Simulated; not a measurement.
BeTe (rock salt), relaxed with PBE (plane waves, PAW): a = 5.360 Å, b = 5.360 Å, c = 5.360 Å, α = 90.00°, β = 90.00°, γ = 90.00°.

* **ΔH_f (eV/atom)**: 0.15
* **B₀ by P(V) fit (GPa)**: 66.8

Q: The same phase is relaxed and computed with PBEsol in the same code. What are the cell and these values now?

A: a = b = c = 5.302 Å, α = β = γ = 90.00°.

ΔH_f (eV/atom): 0.10
B₀ by P(V) fit (GPa): 72.5

Typed or built starts, not in the databases checked: BeTe, rock salt. Unstable at this level: BeTe, rock salt with PBEsol. All cells were relaxed under the symmetry of their starts (and spin orders); stability against distortions was not tested throughout. Scalar-relativistic: spin–orbit coupling is off unless named, which matters more the heavier the elements.

Potentials: the earlier of the program's two PAW sets. The files were generated under PBE; for other functionals the program regenerates the frozen cores, and for LDA and PBEsol the local potential too.

The program is a plane-wave DFT code.

Formation energies count from the lowest solids of the elements computed at the same level, not from gases.
